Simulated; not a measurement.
ScGeCN:
```cif
data_CGeNSc
_chemical_formula_sum 'Sc1 Ge1 C1 N1'
_space_group_name_H-M_alt 'P 1'
_space_group_IT_number 1
_cell_length_a 3.37899
_cell_length_b 3.37899
_cell_length_c 5.28879
_cell_angle_alpha 90.000
_cell_angle_beta 90.000
_cell_angle_gamma 120.000
loop_
_space_group_symop_operation_xyz
  'x, y, z'
loop_
_atom_site_label
_atom_site_type_symbol
_atom_site_fract_x
_atom_site_fract_y
_atom_site_fract_z
_atom_site_occupancy
Sc1 Sc 0.33333 0.66667 0.52620 1
Ge1 Ge 0.66667 0.33333 0.99923 1
C1 C 0.33333 0.66667 0.09267 1
N1 N 0.66667 0.33333 0.63189 1
```

Relaxed with PBEsol.

**Question.** Give the optical modes at the zone centre with their infrared activity from DFPT, plane-wave PAW PBEsol.

**Answer.** Transverse frequencies, without the LO–TO term; a row sums one degenerate level.

```tsv
ω (cm⁻¹)	degeneracy	IR ((D/Å)²/amu)	activity	symmetry
151	2	0.00	IR (allowed, very weak)	E
294	1	3.67	IR	A1
451	1	38.85	IR	A1
598	1	1.48	IR	A1
600	2	41.49	IR	E
609	2	39.04	IR	E
```

Space group P3m1. The start of the workflow was typed in or built on a structure type; neither database checked (COD, Materials Project) lists it. Whether it is the stable phase at ambient conditions was not checked. The PBEsol relaxation kept the symmetry of its start; whether a distortion lowers the energy is not shown. No spin polarisation was allowed.

Potentials: the earlier of the program's two PAW sets. The files were generated under PBE; for other functionals the program regenerates the frozen cores, and for LDA and PBEsol the local potential too.
